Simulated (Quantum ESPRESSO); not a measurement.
Field gradients of ZrZnF₆ from a PBE PAW density (pw.x of a modified build of Quantum ESPRESSO, JTH datasets) with the all-electron reconstruction of Petrilli and co-workers, 22.5 Ha, k-mesh 5×5×5 through Γ:

```
ZnZrF6
1.0
    0.00000     4.02890     4.02890
    4.02890     0.00000     4.02890
    4.02890     4.02890     0.00000
Zr Zn F
1 1 6
Direct
  0.00000   0.00000   0.00000
  0.50000   0.50000   0.50000
  0.75014   0.24986   0.24986
  0.24986   0.75014   0.75014
  0.24986   0.75014   0.24986
  0.75014   0.24986   0.75014
  0.24986   0.24986   0.75014
  0.75014   0.75014   0.24986
```
The geometry is a computed Materials Project entry, not a measured one. It is ZrZnF6 in Fm-3m; whether this form has been observed was not checked. Stability against distortions was not tested. Forces on the atoms reach 0.13 eV/Å at this level. The run has no spin polarisation.

Vzz is the sum of three terms, each taken along its main axis: the smooth valence density, the ions (nucleus and frozen core) with the augmentation charges of all other spheres, and the all-electron minus smooth density in the atom's own sphere. The split hangs on the datasets.  Cores are frozen. Against all-electron runs on small test molecules, this scheme's |Vzz| missed by −6 to +4 % (−29 % in KF) on F.

| site | smooth valence density | ions and other spheres | own sphere | Vzz (a.u.) |
|---|---|---|---|---|
| F (atoms 3, 4, 5, 6, 7, 8) | -0.509 | 0.669 | ? | ? |

### Question
What belongs in the gaps?

### Answer

- F (atoms 3, 4, 5, 6, 7, 8), own sphere: 0.664
- F (atoms 3, 4, 5, 6, 7, 8), Vzz (a.u.): 0.825
